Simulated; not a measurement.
Sn (diamond), relaxed and computed with several functionals (plane waves, PAW). Much of their spread follows the volume that each gives.

```json
[
 {"functional": "LDA", "V (Å³/atom)": "33.91", "B₀ by P(V) fit (GPa)": "?"},
 {"functional": "PBEsol", "V (Å³/atom)": "34.99", "B₀ by P(V) fit (GPa)": "41.3"},
 {"functional": "r²SCAN", "V (Å³/atom)": "35.42", "B₀ by P(V) fit (GPa)": "42.7"},
 {"functional": "PBE", "V (Å³/atom)": "36.87", "B₀ by P(V) fit (GPa)": "35.5"}
]
```

Problem. Fit a straight line to ln B₀ against ln V and predict the withheld value.

Solution. Least squares on the 3 shown rows: ln B₀ = -3.32 × ln V + (15.556), with a scatter of 3 %. For LDA this gives 47.3. The run itself gave 44.6. The miss exceeds the scatter, but LDA's volume lies outside the range of the three fitted rows, and so short a line is too uncertain there to show that LDA departs from the trend.

Not the usual ambient phase: Sn, diamond. All cells were relaxed under the symmetry of their starts (and spin orders); stability against distortions was not tested throughout. Scalar-relativistic: spin–orbit coupling is off unless named, which matters more the heavier the elements.

Potentials: the earlier of the program's two PAW sets. The files were generated under PBE; for other functionals the program regenerates the frozen cores, and for LDA and PBEsol the local potential too.

The program is a plane-wave DFT code.
